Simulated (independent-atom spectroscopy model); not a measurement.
Calculated thin-foil intensities (RBEB ionisation, xraylib yields and rates) for an ideal detector. Only a fixed set of main lines is modelled (Kα, Kβ; from Sc Lℓ, Lη, Lα, Lβ1-4,6,15, Lγ1-3; from Gd Mα and Mβ, which are rough), and Siegbahn partners within 80 eV are merged at their weighted mean. Lines under 0.5 % are left out. Conditions: 120 keV beam, spectrum up to 20 keV.

Task: Every element of the compound shows at least one peak. Which elements are present, and in what ratio?

| energy (keV) | relative intensity |
| --- | --- |
| 2.050 | 100.0 |
| 2.127 | 46.5 |
| 3.188 | 2.5 |
| 3.437 | 0.83 |
| 3.604 | 66.2 |
| 3.844 | 28.9 |
| 3.915 | 11.0 |
| 3.980 | 0.51 |
| 4.101 | 8.4 |
| 4.349 | 3.7 |
| 4.600 | 2.2 |
| 4.633 | 2.3 |
| 5.146 | 0.69 |
| 5.228 | 58.0 |
| 5.722 | 25.3 |
| 5.723 | 3.8 |
| 5.829 | 5.7 |
| 5.893 | 0.53 |
| 6.090 | 9.5 |
| 6.604 | 4.3 |
| 6.894 | 2.2 |
| 8.266 | 2.9 |
| 9.362 | 5.9 |
| 9.443 | 52.1 |
| 9.975 | 0.57 |
| 10.840 | 0.70 |
| 10.854 | 2.7 |
| 11.071 | 21.0 |
| 11.235 | 3.2 |
| 11.248 | 10.7 |
| 12.942 | 4.1 |
| 13.273 | 0.68 |
| 13.361 | 0.85 |

In this model the signal per atom, relative to the largest, is 1.00 for the peak at 2.050, 0.662 for the peak at 3.604, 0.580 for the peak at 5.228.

Result: NdSbPt. Assignments: 2.050 Pt Mα1,2, 2.127 Pt Mβ, 3.188 Sb Lℓ, 3.437 Sb Lη, 3.604 Sb Lα1,2, 3.844 Sb Lβ1, 3.915 Sb Lβ3,4, 3.980 Sb Lβ6, 4.101 Sb Lβ2,15, 4.349 Sb Lγ1, 4.600 Sb Lγ2,3, 4.633 Nd Lℓ, 5.146 Nd Lη, 5.228 Nd Lα1,2, 5.722 Nd Lβ1, 5.723 Nd Lβ4, 5.829 Nd Lβ3, 5.893 Nd Lβ6, 6.090 Nd Lβ2,15, 6.604 Nd Lγ1, 6.894 Nd Lγ2,3, 8.266 Pt Lℓ, 9.362 Pt Lα2, 9.443 Pt Lα1, 9.975 Pt Lη, 10.840 Pt Lβ6, 10.854 Pt Lβ4, 11.071 Pt Lβ1, 11.235 Pt Lβ3, 11.248 Pt Lβ2,15, 12.942 Pt Lγ1, 13.273 Pt Lγ2, 13.361 Pt Lγ3. Intensity over signal per atom gives Pt 100.0/1.00 ≈ 100, Sb 66.2/0.662 ≈ 100, Nd 58.0/0.580 ≈ 100, in the ratio 1 : 1 : 1.
